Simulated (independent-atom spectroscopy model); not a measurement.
**YbFe₆Ge₆: calculated X-ray and electron spectroscopy data**

Density 8.833 g/cm³ (from a DFT-relaxed cell); formula mass 944 g/mol; mass fractions Yb 18.3 %, Fe 35.5 %, Ge 46.2 %.

**Electron-excited X-ray lines.** Line intensities are computed for a thin foil, without absorption or detector efficiency. Only a fixed set of main lines is modelled (Kα, Kβ; from Sc Lℓ, Lη, Lα, Lβ1-4,6,15, Lγ1-3; from Gd Mα and Mβ, which are rough), and Siegbahn partners within 80 eV are merged at their weighted mean. Lines under 0.5 % are left out.

Conditions: 120 keV beam, spectrum up to 20 keV.

Peaks as energy (keV) (assignment, relative intensity): 0.615 (Fe Lℓ, 8.0), 0.628 (Fe Lη, 2.1), 0.705 (Fe Lα1,2, 74.9), 0.718 (Fe Lβ1, 21.4), 0.792 (Fe Lβ3,4, 4.3), 1.037 (Ge Lℓ, 4.9), 1.068 (Ge Lη, 1.9), 1.188 (Ge Lα1,2, 100.0), 1.219 (Ge Lβ1, 42.3), 1.291 (Ge Lβ3,4, 5.5), 1.522 (Yb Mα1,2, 27.4), 1.570 (Yb Mβ, 7.1), 6.400 (Fe Kα1,2, 93.9), 6.545 (Yb Lℓ, 0.67), 7.058 (Fe Kβ1,3, 12.6), 7.411 (Yb Lα1,2, 15.0), 8.313 (Yb Lβ4, 1.2), 8.402 (Yb Lβ1, 6.2), 8.537 (Yb Lβ3, 1.6), 8.757 (Yb Lβ2,15, 2.6), 9.780 (Yb Lγ1, 1.1), 9.876 (Ge Kα1,2, 75.1), 10.121 (Yb Lγ2,3, 0.70), 10.980 (Ge Kβ1,3, 10.8).

**Photon attenuation.** Mixture-rule values, computed from tabulated elemental coefficients (Elam et al. 2002): photoabsorption, coherent and incoherent scattering.

```tsv
hν (keV)	μ/ρ (cm²/g)	half-value layer (mm)	photo (%)	coherent (%)	incoherent (%)
5	250.3	0.00314	98.5	1.4	0.0
8.048	164.3	0.00478	98.5	1.5	0.0
15	84.38	0.00930	98.5	1.4	0.1
30	12.84	0.0611	95.4	3.7	0.9
80	1.917	0.409	88.4	5.2	6.4
80.8	1.869	0.420	88.2	5.2	6.6
95	1.247	0.629	84.4	5.9	9.7
101	1.074	0.731	82.6	6.1	11.2
140.5	0.5021	1.56	70.0	7.2	22.7
200	0.2544	3.09	51.3	7.5	41.2
```

**X-ray fluorescence.** Calculated with the Sherman equation for a thick sample under monochromatic light: primary fluorescence only, ideal detector. Only a fixed set of main lines is modelled (Kα, Kβ; from Sc Lℓ, Lη, Lα, Lβ1-4,6,15, Lγ1-3; from Gd Mα and Mβ, which are rough), and Siegbahn partners within 80 eV are merged at their weighted mean. Lines under 1 keV or 0.3 % are left out.

Conditions: 17.479 keV photons, incidence 60°, take-off 40° from the surface.

```
energy (keV)  assignment  relative intensity  depth (μm)
       6.400    Fe Kα1,2                29.7         4.2
       6.545       Yb Lℓ                0.42         4.4
       7.058    Fe Kβ1,3                 4.8         5.1
       7.411    Yb Lα1,2                 6.4         3.0
       8.313      Yb Lβ4                0.91         3.8
       8.402      Yb Lβ1                 5.0         3.9
       8.537      Yb Lβ3                 1.3         4.0
       8.757   Yb Lβ2,15                 1.5         4.2
       9.780      Yb Lγ1                 1.0         4.4
       9.876    Ge Kα1,2               100.0         4.5
      10.121    Yb Lγ2,3                0.59         4.3
      10.980    Ge Kβ1,3                15.4         4.8
      11.101      Ge Kβ2                0.34         4.9
```

The depth is the 1/e sampling depth of each line in this geometry.
